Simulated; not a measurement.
AlV:
```yaml
crystal:
  lattice:
    - [1.72414, -1.94650, 0.00000]
    - [1.72414, 1.94650, 0.00000]
    - [0.00000, 0.00000, 4.00423]
  atoms:
    - { symbol: Al, position: [0.00000, 0.00000, 0.00000] }
    - { symbol: V, position: [0.50000, 0.50000, 0.50000] }
```

Relaxed with LDA. Special points in fractions of this cell's reciprocal vectors: Γ (0.000, 0.000, 0.000); Y (-0.500, 0.500, 0.000); C0 (-0.446, 0.554, 0.000); Σ0 (0.446, 0.446, 0.000); Z (0.000, 0.000, 0.500); A0 (0.446, 0.446, 0.500); E0 (-0.446, 0.554, 0.500); T (-0.500, 0.500, 0.500); S (0.000, 0.500, 0.000); R (0.000, 0.500, 0.500).

Problem. List the band energies nearest the Fermi level at these points for plane-wave PAW LDA.

Solution. In eV from the Fermi level; about four levels below and three above (degenerate sets whole), none deeper than 8.9 eV; points with the same levels are listed once.

```tsv
k	below	above
Γ	-2.81 -1.60 -1.18	1.39 1.76 2.56
Y	-1.38 -1.29 -1.05 -0.78	1.11 3.82 5.52
C0	-1.53 -1.30 -1.23 -0.90	1.12 3.64 5.53
Z	-8.65 -6.11 -1.49 -0.58	1.19 1.59 2.58
A0	-3.22 -3.20 -2.42	1.23 1.63 2.64
T	-3.33 -3.31 -2.03	1.28 1.66 3.51
S	-5.19 -4.55 -2.65 -1.21	1.29 1.89 3.94
R	-5.35 -3.52 -1.95 -1.14	0.32 1.31 1.73
```

Space group Cmmm. The workflow started from a Materials Project entry (that database holds measured and hypothetical structures alike); the Crystallography Open Database copy checked does not list it. With Al and V taken as one species the cell has the higher symmetry Fmmm and is close to tetragonal I4/mmm, so it may be an ordered model of a mixed-site phase. Its standing as an ambient phase is unchecked. Symmetry was held in the LDA relaxation; its stability against distortions is not shown here. No spin polarisation was allowed.

Potentials: the later of the program's two PAW sets.
